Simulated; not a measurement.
FeBiO3:
```yaml
crystal:
  lattice:
    - [2.82276, 1.62972, 4.57265]
    - [-2.82276, 1.62972, 4.57265]
    - [0.00000, -3.25944, 4.57265]
  atoms:
    - { symbol: Bi, position: [0.27561, 0.27561, 0.27561] }
    - { symbol: Bi, position: [0.72439, 0.72439, 0.72439] }
    - { symbol: Fe, position: [0.00000, 0.00000, 0.00000], spin: 3.8 }
    - { symbol: Fe, position: [0.50000, 0.50000, 0.50000], spin: -3.8 }
    - { symbol: O, position: [0.82678, 0.67077, 0.27651] }
    - { symbol: O, position: [0.27651, 0.82678, 0.67077] }
    - { symbol: O, position: [0.67077, 0.27651, 0.82678] }
    - { symbol: O, position: [0.17322, 0.32923, 0.72349] }
    - { symbol: O, position: [0.72349, 0.17322, 0.32923] }
    - { symbol: O, position: [0.32923, 0.72349, 0.17322] }
```

Relaxed with PBE. Special points in fractions of this cell's reciprocal vectors: Γ (0.000, 0.000, 0.000); T (0.500, 0.500, 0.500); H2 (0.749, 0.251, 0.500); H0 (0.500, -0.251, 0.251); L (0.500, 0.000, 0.000); S0 (0.376, -0.376, 0.000); S2 (0.624, 0.000, 0.376); F (0.500, 0.000, 0.500).

List the band energies nearest the valence-band maximum at these points for PBE (plane waves, PAW).

In eV from the valence-band maximum; about four levels below and three above (degenerate sets whole), none deeper than 8.9 eV; points with the same levels are listed once.

```tsv
k	below	above
Γ ↑	-1.64 -1.39 -1.12 -1.12	0.61 0.61 0.66
T ↑	-1.43 -0.96 -0.31 -0.31	0.81 0.81 0.89
H2 ↑	-1.59 -1.32 -0.99 -0.63	0.85 0.91 0.92
L ↑	-1.78 -1.26 -0.48 -0.30	0.50 0.74 0.84
S0 ↑	-1.63 -1.38 -0.85 -0.71	0.77 0.85 0.93
F ↑	-1.85 -1.19 -1.09 -0.98	0.77 0.91 0.93
Γ ↓	-1.68 -1.39 -0.91 -0.91	0.53 0.66 0.66
T ↓	-1.39 -0.82 -0.39 -0.39	0.44 0.65 0.65
H2 ↓	-1.51 -1.37 -0.89 -0.52	0.66 0.84 0.92
L ↓	-1.76 -1.35 -0.27 0.00	0.59 0.67 0.82
S0 ↓	-1.45 -1.43 -0.87 -0.56	0.68 0.86 0.92
F ↓	-1.78 -1.19 -1.03 -0.87	0.58 0.78 0.96
```

Space group R-3. The start of the workflow was typed in or built on a structure type; neither database checked (COD, Materials Project) lists it. It is not the phase usual at ambient conditions (space group No. 161). Symmetry was held in the PBE relaxation, as lowered by the spin order; its stability against distortions is not shown here. Magnetic state: antiferromagnetic, chosen from 3 collinear starts compared on coarse meshes (ties went to the first, and starts can fall back to one state), not a proven ground state. The volume moved by 16 % from the start of the relaxation. No Hubbard U is applied. Spin–orbit coupling is left out wherever it is not named.

Potentials: the earlier of the program's two PAW sets.
